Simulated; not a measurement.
Input:

Input:
```yaml
crystal:
  lattice:
    - [-1.3858960375, 1.3858960375, 2.2291818041]
    - [1.3858960375, -1.3858960375, 2.2291818041]
    - [1.3858960375, 1.3858960375, -2.2291818041]
  atoms:
    - { symbol: Ga, position: [0.0, 0.0, 0.0] }
kpoints:
  mp_grid: { grid: [21, 21, 21] }
basis: { xc_grid: 2 }
hamiltonian:
  xc: lda
  pseudopotentials: { paw: { folder: ./paw }, kind: paw }
scf:
  occupations: { method: gaussian, width: 0.1 }
relax:
  f_tol: 0.002
  max_steps: 60
  cell: { stress_tol: 0.015 }
output: { eigenvalues: true }
```

Output (shortened):

```
Pseudopotential: Ga, paw, valence charge 13
Functional definition: SPW92
Crystal: 1 atoms, lattice volume = 17.126 Å³
Basis set: ecut = 420 eV, 323 PW (Γ), exchange–correlation on 40×40×40 points (8 copies of the dense FFT grid, shifted against one another)
Bands: 11, of which v1, the nominal top of the filled ones, is band 7 counted from 1 (6 counted from 0)
Symmetry: 16 space group operations
Space group: I4/mmm (ITA 139), of the structure as read, at distance tolerance 2.6e-5 Å
k-points: 726 of 9261
SCF iter   1: F=—  HF=-3706.960638 eV  |F-HF|=—  |Δ(HF+E_count)|=         —  Δρ=2.02e-2  dr2=6.42e-2  ethr=3.10e-3  ⟨swp⟩=5.0  Hψ=43696  notcnv=0
preconditioner: auto → none
SCF iter   2: F=—  HF=-3706.940165 eV  |F-HF|=—  |Δ(HF+E_count)|=   2.05e-2  Δρ=1.37e-2  dr2=9.13e-3  ethr=4.94e-4  ⟨swp⟩=2.6  Hψ=20996  notcnv=0  defer=346
SCF iter   3: F=—  HF=-3706.940284 eV  |F-HF|=—  |Δ(HF+E_count)|=   1.19e-4  Δρ=5.02e-3  dr2=1.73e-3  ethr=7.02e-5  ⟨swp⟩=2.0  Hψ=14112  notcnv=0  defer=347
SCF iter   4: F=—  HF=-3706.941228 eV  |F-HF|=—  |Δ(HF+E_count)|=   9.43e-4  Δρ=9.38e-4  dr2=8.30e-5  ethr=1.33e-5  ⟨swp⟩=2.0  Hψ=14272  notcnv=0  defer=347
SCF iter   5: F=—  HF=-3706.941212 eV  |F-HF|=—  |Δ(HF+E_count)|=   1.61e-5  Δρ=2.36e-5  dr2=2.80e-8  ethr=7.69e-10  ⟨swp⟩=6.3  Hψ=46757  notcnv=0
SCF iter   6: F=-3706.941211 eV  HF=-3706.941211 eV  |F-HF|=7.37e-11  |Δ(HF+E_count)|=   6.45e-8  Δρ=2.01e-6  dr2=3.21e-10  ethr=2.16e-10  ⟨swp⟩=4.2  Hψ=25057  notcnv=0
SCF 1 converged in 6 iterations: F = -3706.941211 eV  dr2 = 3.21e-10
relax step   1: F+E_penalty+E_count = -3706.94121149 eV  Δ(F+E_penalty+E_count) = +0.000e0 eV  max|allowed force component| = 0.000e0 eV/Å  Δτ_max = 0.0000 Å  P = -0.066 GPa  Ω = 17.126 Å³  (6 SCF iters, dr2 threshold 1.00e-7 eV, accepted)
Crystal: 1 atoms, lattice volume = 17.104 Å³
iter 1 solved again at ethr=3.12e-9 eV; its pass at ethr=3.10e-3 eV (dr2=4.06e-7 eV) is discarded
SCF iter   1: F=—  HF=-3706.941226 eV  |F-HF|=—  |Δ(HF+E_count)|=         —  Δρ=5.35e-5  dr2=3.97e-7  ethr=3.12e-9  ⟨swp⟩=2.5  Hψ=63628  notcnv=0
preconditioner: auto → none
SCF iter   2: F=—  HF=-3706.941226 eV  |F-HF|=—  |Δ(HF+E_count)|=   6.06e-8  Δρ=3.00e-5  dr2=7.95e-8  ethr=3.05e-9  ⟨swp⟩=2.0  Hψ=11819  notcnv=0
SCF iter   3: F=-3706.941226 eV  HF=-3706.941226 eV  |F-HF|=2.02e-8  |Δ(HF+E_count)|=   5.28e-9  Δρ=6.26e-6  dr2=5.86e-9  ethr=3.60e-10  ⟨swp⟩=4.0  Hψ=24734  notcnv=0
SCF 2 converged in 3 iterations: F = -3706.941226 eV  dr2 = 5.86e-9
relax step   2: F+E_penalty+E_count = -3706.94122567 eV  Δ(F+E_penalty+E_count) = -1.418e-5 eV  max|allowed force component| = 0.000e0 eV/Å  Δτ_max = 0.0000 Å  P = +0.013 GPa  Ω = 17.104 Å³  energy of the carried Pulay correction = +3.680e-6 eV  (3 SCF iters, …
Crystal: 1 atoms, lattice volume = 17.103 Å³
iter 1 solved again at ethr=1.38e-9 eV; its pass at ethr=3.10e-3 eV (dr2=1.79e-7 eV) is discarded
SCF iter   1: F=—  HF=-3706.941229 eV  |F-HF|=—  |Δ(HF+E_count)|=         —  Δρ=3.61e-5  dr2=2.04e-7  ethr=1.38e-9  ⟨swp⟩=2.1  Hψ=62771  notcnv=0
preconditioner: auto → none
SCF iter   2: F=—  HF=-3706.941229 eV  |F-HF|=—  |Δ(HF+E_count)|=   4.07e-8  Δρ=1.73e-5  dr2=4.04e-8  ethr=1.38e-9  ⟨swp⟩=2.0  Hψ=11568  notcnv=0
SCF iter   3: F=—  HF=-3706.941229 eV  |F-HF|=—  |Δ(HF+E_count)|=   3.46e-9  Δρ=5.32e-6  dr2=2.81e-9  ethr=2.46e-11  ⟨swp⟩=2.8  Hψ=31655  notcnv=0
SCF iter   4: F=-3706.941229 eV  HF=-3706.941229 eV  |F-HF|=3.18e-12  |Δ(HF+E_count)|=   3.09e-9  Δρ=8.60e-7  dr2=5.69e-11  ethr=2.16e-11  ⟨swp⟩=4.1  Hψ=25084  notcnv=0
SCF 3 converged in 4 iterations: F = -3706.941229 eV  dr2 = 5.69e-11
relax step   3: F+E_penalty+E_count = -3706.94122888 eV  Δ(F+E_penalty+E_count) = -3.205e-6 eV  max|allowed force component| = 0.000e0 eV/Å  Δτ_max = 0.0000 Å  P = +0.015 GPa  Ω = 17.103 Å³  energy of the carried Pulay correction = +3.763e-6 eV  (4 SCF iters, …
Crystal: 1 atoms, lattice volume = 17.106 Å³
iter 1 solved again at ethr=4.62e-10 eV; its pass at ethr=3.10e-3 eV (dr2=6.01e-8 eV) is discarded
SCF iter   1: F=—  HF=-3706.941229 eV  |F-HF|=—  |Δ(HF+E_count)|=         —  Δρ=2.06e-5  dr2=6.43e-8  ethr=4.62e-10  ⟨swp⟩=2.1  Hψ=62867  notcnv=0
preconditioner: auto → none
SCF iter   2: F=—  HF=-3706.941229 eV  |F-HF|=—  |Δ(HF+E_count)|=   1.22e-8  Δρ=9.71e-6  dr2=1.18e-8  ethr=4.62e-10  ⟨swp⟩=1.2  Hψ=8703  notcnv=0
SCF iter   3: F=—  HF=-3706.941229 eV  |F-HF|=—  |Δ(HF+E_count)|=  7.53e-10  Δρ=2.90e-6  dr2=8.83e-10  ethr=1.09e-11  ⟨swp⟩=3.1  Hψ=30943  notcnv=0
SCF iter   4: F=-3706.941229 eV  HF=-3706.941229 eV  |F-HF|=6.37e-12  |Δ(HF+E_count)|=   1.04e-9  Δρ=5.50e-7  dr2=1.88e-11  ethr=6.79e-12  ⟨swp⟩=4.0  Hψ=24954  notcnv=0
SCF 4 converged in 4 iterations: F = -3706.941229 eV  dr2 = 1.88e-11
relax step   4: F+E_penalty+E_count = -3706.94122885 eV  Δ(F+E_penalty+E_count) = +3.096e-8 eV  max|allowed force component| = 0.000e0 eV/Å  Δτ_max = 0.0000 Å  P = +0.001 GPa  Ω = 17.106 Å³  energy of the carried Pulay correction = +3.081e-6 eV  (4 SCF iters, …
Crystal: 1 atoms, lattice volume = 17.106 Å³
iter 1 solved again at ethr=1.17e-7 eV; its pass at ethr=3.10e-3 eV (dr2=1.52e-5 eV) is discarded
SCF iter   1: F=—  HF=-3706.941225 eV  |F-HF|=—  |Δ(HF+E_count)|=         —  Δρ=3.08e-6  dr2=4.61e-10  ethr=1.17e-7  ⟨swp⟩=2.1  Hψ=62804  notcnv=0
preconditioner: auto → none
SCF iter   2: F=—  HF=-3706.941225 eV  |F-HF|=—  |Δ(HF+E_count)|=  5.01e-10  Δρ=1.77e-6  dr2=1.75e-10  ethr=3.54e-12  ⟨swp⟩=2.8  Hψ=14714  notcnv=0
SCF iter   3: F=—  HF=-3706.941225 eV  |F-HF|=—  |Δ(HF+E_count)|=  1.32e-11  Δρ=4.03e-7  dr2=7.28e-12  ethr=1.35e-12  ⟨swp⟩=2.0  Hψ=11754  notcnv=0
SCF iter   4: F=—  HF=-3706.941225 eV  |F-HF|=—  |Δ(HF+E_count)|=  1.23e-11  Δρ=1.63e-7  dr2=1.01e-12  ethr=5.60e-14 (applied; sched 1.00e-12)  ⟨swp⟩=2.0  Hψ=12472  notcnv=0
SCF iter   5: F=-3706.941225 eV  HF=-3706.941225 eV  |F-HF|=0.00e0  |Δ(HF+E_count)|=    0.00e0  Δρ=1.25e-8  dr2=9.84e-15  ethr=1.00e-12  ⟨swp⟩=4.1  Hψ=25156  notcnv=0
SCF 5 converged in 5 iterations: F = -3706.941225 eV  dr2 = 9.84e-15
relax step   5: F+E_penalty+E_count = -3706.94122547 eV  Δ(F+E_penalty+E_count) = +3.373e-6 eV  max|allowed force component| = 0.000e0 eV/Å  Δτ_max = 0.0000 Å  P = +0.001 GPa  Ω = 17.106 Å³  stress off target by 1.53e-3 GPa  SCF on the basis re-selected at …
basis re-selected at this cell: Δ(F+E_penalty+E_count) = +3.373e-6 eV, ΔP = +0.000 GPa vs the last step
SCF converged after 5 iterations
Stability not checked: this state was not tested for a lower state beside it, because too few of the mixer's solves of this state at the end of the SCF gave a …
Free energy (F): -3706.941225 eV
Harris-Foulkes:  -3706.941225 eV  (|F-HF|=0.00e0)
Internal energy: -3706.939265 eV  (E = F + TS)
E sigma→0 (E₀):  -3706.940245 eV
Entropy (-TS):   -0.001960 eV (-1.960 meV/atom)
Fermi energy:    10.747510 eV
--- Per-component energies (eV) ---
  E_band       = -24.184457
  E_kinetic    = 112.405389
  E_local      = -1192.521950  (includes V_loc(G=0)·N_el)
  E_nonlocal   = -95.763418
  E_hartree    = 803.734771
  E_xc         = -64.250689
  E_vxc        = -57.768457  (∫ρ·V_xc dr)
  E_paw        = -1908.954755  (= ΣΔE_a)
  E_vpaw       = -398.005346  (= ΣTr[D̂ρ^β])
  E_aug_tail   = -0.000218  (compensation charges beyond the density's cutoff)
  E_ewald      = -1363.316877
  E_core_change = 1.728481  (= ΣΔE_core)
  E_smearing   = -0.001960  (= −TS)
  E_closure    = 0.000000  (closes the sum)
  Σ components = -3706.941225   (vs F -3706.941225, Δ=0.00e0)
  [band-id]    e_kinetic+e_local+e_nonlocal+2·e_hartree+e_vxc+e_vpaw+e_augmentation_tail = -24.184457   (vs E_band -24.184457, Δ=2.26e-7)
--- Forces (eV/Å), atoms counted from 1 ---
  atom   1  Ga     0.00000000     0.00000000     0.00000000
  max |Σ_I F_I| component: 0.0 eV/Å
--- Stress (GPa, compression-positive) ---
        0.000809       0.000000       0.000000
        0.000000       0.000809       0.000000
        0.000000       0.000000       0.001532
  P = ⅓ Tr σ = 0.0011 GPa (0.011 kbar)
--- Band table (eV; the first three rows and the last of 726) ---
  k-point 0: bands = ["-4.4196", "-4.2630", "-4.2630", "-4.2502", "-4.0883", "-1.0788", "23.9473", "23.9586", "23.9586", "27.2891", "27.5196"]
  k-point 1: bands = ["-4.4099", "-4.2684", "-4.2591", "-4.2467", "-4.0932", "-0.9886", "23.1775", "23.3873", "23.6434", "26.1341", "28.2125"]
  k-point 2: bands = ["-4.3812", "-4.2843", "-4.2477", "-4.2374", "-4.1075", "-0.7165", "21.7857", "22.2299", "22.8659", "24.7043", "29.1515"]
  k-point 725: bands = ["-4.5617", "-4.4731", "-4.0248", "-4.0222", "-4.0168", "6.7480", "6.9573", "16.7788", "17.5561", "21.1553", "22.2848"]
--- Relaxed structure (4 steps of the walk, 4 accepted, 1 SCFs on fresh bases) ---
  F+E_penalty+E_count = -3706.94122547 eV   max|allowed force component| = 0.000e0 eV/Å   (the final SCF, on the basis selected at the relaxed cell)
  cell:  # Å, volume = 17.1061 Å³
    - [-1.3865729575574026, 1.3865729575574026, 2.2243668329323154]
    - [1.3865729575574026, -1.3865729575574026, 2.2243668329323154]
    - [1.3865729575574026, 1.3865729575574026, -2.2243668329323154]
  atoms:
    - { symbol: Ga, position: [0.0, 0.0, 0.0] }
```

Cost: roughly 27 core-seconds on shared cores.

The first step of the workflow began from a Materials Project structure, measured or hypothetical; the Crystallography Open Database copy checked does not list it. It is not the phase usual at ambient conditions (space group No. 64). Symmetry was held in the LDA relaxation; whether a distortion lowers the energy is not shown. Scalar-relativistic: spin–orbit coupling is off unless named, which matters more the heavier the elements.

Potentials: the earlier of the program's two PAW sets. The files were generated under PBE; for other functionals the program regenerates the frozen cores, and for LDA and PBEsol the local potential too.

The program is a plane-wave DFT code.
